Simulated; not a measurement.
## Y₂Mo₂O₇: field gradients against cell size

Reference cell: an entry of the Crystallography Open Database (COD), ions relaxed with PBE at fixed cell.

Space group Fd-3m:1 (No. 227); a = 10.2300 Å.

```
site  Wyckoff  site symmetry       x       y       z
   Y      16d           .-3m  0.1250  0.1250  0.6250
  Mo      16c           .-3m  0.6250  0.6250  0.1250
  O9       8b           -43m  0.0000  0.0000  0.5000
 O11      48f           2.mm  0.9627  0.7500  0.2500
```

One atom of each set is listed; the run and its k-mesh use a cell of 22 atoms with edges of 7.23, 7.23, 7.23 Å.

Computed with an electronic-structure code: Start moments as typed (μB): 2 on each Mo, none on the rest.

The cell is scaled uniformly, and the ions keep their fractional positions. Sites with gradients under 0.05 are left out.

| V/V₀ | Y V_zz (η) | Mo V_zz (η) | O11 V_zz (η) |
| --- | --- | --- | --- |
| 0.97 | ? | ? | ? |
| 1.03 | -11.14 (0.00) | 1.59 (0.00) | 1.32 (0.68) |
| 1.06 | -10.69 (0.00) | 1.05 (0.00) | 1.51 (0.66) |

Question: Fill in the row for V/V₀ = 0.97 (V_zz in 10²¹ V/m²).

Answer: Y: -12.12 (0.00), Mo: 2.82 (0.00), O11: 0.91 (0.75). Logarithmic slopes d ln|V_zz|/d ln V over the series: Y -1.4, Mo -10.9, O11 5.8. Point charges on a uniformly scaled lattice would give −1; charge that moves in the bonds makes the difference.

The atoms aren't relaxed in the scaled cells (forces up to 0.28 eV/Å): every bond scales with the cell, where a real crystal would keep its stiff bonds nearly fixed.

At this cell the PBE pressure is 5 GPa, so with PBE the cell would grow if it were relaxed. The run finds no gap above 0.1 eV (a metal, or nearly one), so the gradients can move by 10 % or more with the k-mesh. Without spin–orbit coupling (the program notes it for Mo and Y) the gradients can shift by some per cent, and by up to a factor of two, as the program warns. Semilocal functionals can leave a metal where correlation in the d or f shell opens a gap in the real compound, and that would change the values at and beside Mo. All moments are parallel here, as the start or the cell imposes; many such compounds order antiparallel, where fields and spin densities carried over to other atoms largely cancel. The magnetic order is the one that the run reached from its start moments, not necessarily the measured one.

Timing: 3 timed runs behind this (inputs of 22 atoms) needed 32 to 38 s of wall time each, on 4 threads of Arm Neoverse V2. Launch command: `dft run input.yaml --threads 4 --pin off --max-ram 8192MiB --backend cpu --events-out ev --progress --plain --runs-dir out`. The hosts were shared, so the times are rough. The program was a development build.
